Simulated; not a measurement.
NbN (rock salt)

```yaml
crystal:
  lattice:
    - [0.00000, 4.42125, 4.42125]
    - [2.21063, 2.21063, 4.42125]
    - [2.21063, 2.21063, 0.00000]
  atoms:
    - { symbol: N, position: [0.00000, 0.00000, 0.00000] }
    - { symbol: N, position: [0.50000, 0.00000, 0.00000] }
    - { symbol: Nb, position: [0.00000, 0.50000, 0.50000] }
    - { symbol: Nb, position: [0.50000, 0.50000, 0.50000] }
```

The atoms are displaced by Q × the pattern below (from a DFPT mode at X = (0.5, 0.5, 0.0), largest move 1; Q in Å), at fixed cell. It is one choice among 2 degenerate patterns. (q is in reciprocal vectors of the primitive cell; the cell shown is doubled to hold the pattern.)

```json
[
 {"atom": "N1", "x": "0.000", "y": "-0.955", "z": "0.000"},
 {"atom": "N2", "x": "0.000", "y": "0.955", "z": "0.000"},
 {"atom": "Nb3", "x": "0.000", "y": "1.000", "z": "0.000"},
 {"atom": "Nb4", "x": "0.000", "y": "-1.000", "z": "0.000"}
]
```

Calculation: PBE (plane waves to 420 eV, PAW, scalar-relativistic). k mesh 18×18×18 (Γ-centred), Fermi-Dirac smearing 0.05 eV. Energies are smeared free energies. With partly filled bands, energies and forces of such displacements shift with the k mesh and the smearing. NbN is run without spin polarisation. NbN was relaxed with its symmetry unable to fall. This is a high-temperature form of NbN. The zero of ΔE is the undisplaced structure. The last digit holds for this mesh only.

| Q (Å) | ΔE (meV/cell) |
|---|---|
| -0.2750 | 387.1 |
| -0.2292 | 162.8 |
| -0.1833 | withheld |
| -0.1375 | -28.5 |
| -0.0917 | -29.8 |
| -0.0458 | -7.6 |
| 0.0000 | 0.0 |
| 0.0458 | -7.6 |
| 0.0917 | -29.8 |
| 0.1375 | -28.5 |
| 0.1833 | withheld |
| 0.2292 | 162.8 |
| 0.2750 | 387.1 |

Fit an even polynomial form (powers 2, 4, 6) to the given rows and predict ΔE at Q = 0.1833.

Least squares on the 11 given rows: ΔE = (-5018)·Q² + (201200)·Q⁴ + (-887600)·Q⁶, in meV/cell with Q in Å; root-mean-square residual 1.06 meV/cell. At 0.1833 the fit gives 24.9 meV/cell; the calculation gives 29.1 meV/cell, so the interpolation is off by -4.2 (-14.4 %). The quadratic term alone would give -168.6 meV/cell: it is negative, as the undisplaced cell is unstable along this move.

(A displaced cell: forces are minus the slopes of the energy, force constants its curvatures, and phonons follow from these.)
